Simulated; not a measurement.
MoN$_{2}$ (R3m), relaxed with r²SCAN+D4 (plane waves, PAW): a = b = 2.967 Å, c = 14.238 Å, α = β = 90.00°, γ = 120.00°.

```
Property                                            Value
--------------------------------  -----------------------
ΔH_f (eV/atom)                                       0.34
spin order, net moment (μB/atom)  ferromagnetic; net 0.47
```

Question: The same phase is relaxed and computed with PBE+D3(BJ) in the same code. What are the cell and these values now?

Answer: a = b = 2.9827 Å, c = 13.3475 Å, α = β = 90.00°, γ = 120.00°.

* **ΔH_f (eV/atom)**: 0.48
* **spin order, net moment (μB/atom)**: ferromagnetic; net 0.31

Spin orders computed, not proven ground states: MoN2, R3m (Mo on 3a, N on 3a, N on 3a) with r²SCAN+D4 ferromagnetic; MoN2, R3m (Mo on 3a, N on 3a, N on 3a) with PBE+D3(BJ) ferromagnetic. Typed or built starts, not in the databases checked: MoN2, R3m (Mo on 3a, N on 3a, N on 3a). All cells were relaxed under the symmetry of their starts (and spin orders); stability against distortions was not tested throughout. Spin–orbit coupling is left out wherever it is not named.

Potentials: the later of the program's two PAW sets.

The program is a plane-wave DFT code.

Formation energies count from the lowest solids of the elements computed at the same level, not from gases.
